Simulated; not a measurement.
AlGaN₂ in space group P3m1 (No. 156; Pearson symbol hP8) under volume change, the unnamed program at the r²SCAN level (PAW), shape and atoms relaxed at each volume.

| V (Å³/atom) | E − E(relaxed) (meV/atom) | P (GPa) | gap on the k-mesh (eV) |
|---|---|---|---|
| 9.911 | 65.7 | 23.25 | 3.94 |
| 10.238 | … | … | … |
| 10.564 | 6.6 | 6.60 | 3.49 |
| 10.891 | 0.0 | 0.00 | 3.27 |
| 11.218 | … | … | … |
| 11.545 | 22.6 | -10.54 | 2.85 |
| 11.871 | 48.5 | -14.72 | 2.65 |

Question: Fill in the missing entries.

Answer: 
- 11.218, E − E(relaxed) (meV/atom): 5.9
- 11.218, P (GPa): -5.67
- 11.218, gap on the k-mesh (eV): 3.05
- 10.238, E − E(relaxed) (meV/atom): 27.7
- 10.238, P (GPa): 14.29
- 10.238, gap on the k-mesh (eV): 3.71

Question: What does a third-order Birch–Murnaghan fit give for V₀, B₀ and B′?

Answer: V₀ = 10.89 Å³/atom, B₀ = 204 GPa, B′ = 4.1.

Question: How does the gap respond to pressure near equilibrium?

Answer: dE_g/d ln V ≈ -7.1 eV, so dE_g/dP = −(dE_g/d ln V)/B₀ ≈ 35 meV/GPa (for the gap sampled on this mesh).

The start of the workflow was typed in or built on a structure type; the Crystallography Open Database copy checked does not list it. Whether it is the stable phase at ambient conditions was not checked. The cell was relaxed with r²SCAN under the symmetry of its start; its stability against distortions is not shown here. Spin–orbit coupling is left out wherever it is not named.

Potentials: the earlier of the program's two PAW sets. The files were generated under PBE; for other functionals the program regenerates the frozen cores, and for LDA and PBEsol the local potential too.
